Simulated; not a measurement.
AlAs (zinc blende, F-43m), a = b = c = 5.678 Å, α = β = γ = 90.00°; the cell used has 2 atoms.

Relaxed with r²SCAN. Independent-particle spectrum: no excitons, no local fields, no scissors shift; 0.1 eV broadening; ε₁ of the summed bands alone.

**Question.** Tabulate the dielectric function from r²SCAN (plane waves, PAW).

**Answer.** 

| E (eV) | ε₁ xx | ε₂ xx |
|---|---|---|
| 0.0 | 8.39 | 0.00 |
| 0.4 | 8.44 | 0.00 |
| 0.8 | 8.60 | 0.00 |
| 1.2 | 8.88 | 0.00 |
| 1.6 | 9.32 | 0.00 |
| 2.0 | 9.98 | 0.00 |
| 2.4 | 11.05 | 0.00 |
| 2.8 | 12.84 | 0.46 |
| 3.2 | 15.54 | 1.01 |
| 3.6 | 19.72 | 9.42 |
| 4.0 | 17.32 | 9.81 |
| 4.4 | 22.30 | 19.87 |
| 4.8 | -7.73 | 32.02 |
| 5.2 | -5.48 | 13.82 |
| 5.6 | -2.15 | 11.59 |
| 6.0 | -6.69 | 12.81 |
| 6.4 | -6.06 | 7.84 |
| 6.8 | -5.34 | 6.36 |
| 7.2 | -4.70 | 4.83 |
| 7.6 | -4.16 | 4.01 |
| 8.0 | -3.66 | 3.14 |
| 8.4 | -3.31 | 3.02 |
| 8.8 | -3.06 | 2.38 |
| 9.2 | -2.68 | 1.88 |
| 9.6 | -2.34 | 1.80 |
| 10.0 | -2.19 | 1.45 |
| 10.4 | -1.97 | 1.24 |
| 10.8 | -1.77 | 1.02 |
| 11.2 | -1.58 | 0.82 |
| 11.6 | -1.33 | 0.64 |
| 12.0 | -1.11 | 0.57 |

**Question.** From ε at 3.6 eV (xx: 19.72 + 9.42i), find n, k, the normal reflectivity and the absorption coefficient.

**Answer.** n = 4.56, k = 1.033, R = 43 %, α = 2kE/ħc = 380000 cm⁻¹.

With all bands, ε∞ without local fields is 8.43. DFPT, with local fields, gives 8.21.

The cell was relaxed with r²SCAN under the symmetry of its start; phonons on a q-mesh show no instability. Spin–orbit coupling is left out wherever it is not named.

Potentials: the later of the program's two PAW sets.
